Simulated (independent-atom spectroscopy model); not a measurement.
Simulated: specular X-ray reflectivity by Parratt recursion with Névot-Croce roughness and Henke factors; no beam divergence or background; θ is the grazing angle of incidence, not 2θ. Photon energy 17479.3 eV (λ = 0.7093 Å).

Question: A film of SrTiO₃ lies on GaN (density 6.15 g/cm³, roughness 0.6 nm). What thickness, density and surface roughness give this curve?

```tsv
θ (°)	log₁₀ R
0.06	-0.02
0.07	-0.03
0.08	-0.03
0.09	-0.04
0.1	-0.05
0.11	-0.06
0.12	-0.08
0.13	-0.16
0.14	-1.07
0.15	-0.40
0.16	-1.58
0.17	-0.89
0.18	-1.31
0.19	-2.40
0.2	-1.67
0.21	-1.56
0.22	-1.91
0.23	-2.74
0.24	-2.32
0.25	-2.05
0.26	-2.18
0.27	-2.73
0.28	-3.19
0.29	-2.62
0.3	-2.48
0.31	-2.69
0.32	-3.33
0.33	-3.55
0.34	-2.99
0.35	-2.88
0.36	-3.11
0.37	-3.78
0.38	-4.00
0.39	-3.38
0.4	-3.25
0.41	-3.45
0.42	-4.11
0.43	-4.57
0.44	-3.79
0.45	-3.61
0.46	-3.76
0.47	-4.34
0.48	-5.36
0.49	-4.23
0.5	-3.96
0.51	-4.05
0.52	-4.52
0.53	-6.56
0.54	-4.71
0.55	-4.32
0.56	-4.33
0.57	-4.69
0.58	-5.97
0.59	-5.27
0.6	-4.70
0.61	-4.63
0.62	-4.88
0.63	-5.67
0.64	-5.89
0.65	-5.11
```

Answer: The curve was made with thickness 37.6 nm, density 4.42 g/cm³ and roughness 0.99 nm. In a fit the fringe spacing fixes the thickness, the fringe contrast the density (the film is lighter than the substrate, whose critical angle can dominate), and the decay at high angle the roughness. Three successive clear minima on this grid, from 0.53° to 0.64°, give λ/(2Δsin θ) ≈ 37 nm without a refraction correction.
